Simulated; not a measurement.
Formation energy of PbAt2 (space group R-3m, from a cell of PbI2)

Method: PBEsol, scalar-relativistic; no spin polarisation; PAW, 600 eV, 6×6×6 k-mesh, Gaussian smearing of 0.05 eV; PAW files: the program's generated set soft_2.

This is a trial structure made by placing the elements on a prototype's sites, so it needn't be the stable form.

The structure is trigonal, space group R-3m (No. 166). The conventional cell has a = 4.579 Å, b = 4.579 Å, c = 21.774 Å, α = 90.00°, β = 90.00°, γ = 120.00°. Pb (site symmetry -3m) is surrounded by 6 At at 3.29 Å. Around At (site symmetry 3m) lie 3 Pb at 3.29 Å. (Shells end 15 % past the nearest neighbour.)

The elements were computed in their standard states with the same datasets, cutoff and functional (metals past bismuth relaxed, though not below 94.5 % of their measured volumes, the rest of the way estimated from pressure and bulk modulus). The standard states of At and Fr have never been measured, so computed structures stand in. Total energies depend on the potentials used, so only differences within one code and one set of settings carry meaning.

Energy of the relaxed cell (3 atoms, smearing extrapolated to zero): -46940.822 eV. Elements, in eV/atom: Pb -11754.948, At -17592.240.

Task: What is the formation energy?

Result: [-46940.822 − (1 × -11754.948 + 2 × -17592.240)] / 3 = -0.46 eV/atom, or -45 kJ per mole of atoms.

The value is for 0 K, without zero-point energy. A negative value shows stability against the elements alone, not against other compounds or structures.

 Spin–orbit coupling, which matters for such heavy elements, is left out. The cutoff lies a little under the one recommended for one of the datasets.

Wall-clock times with 3 atoms in the input, where recorded: PBEsol fixed-volume relaxation (4 runs), 25 to 41 s each; PBEsol single point, 33 s. They ran on 4 threads (processor not recorded). Launch command of the longest: `dft run input.yaml --threads 4 --pin off --max-ram 4096MiB --backend cpu --events-out ev --progress --plain --runs-dir out`. The times give a sense of scale, and aren't a controlled comparison. The program was a development build.
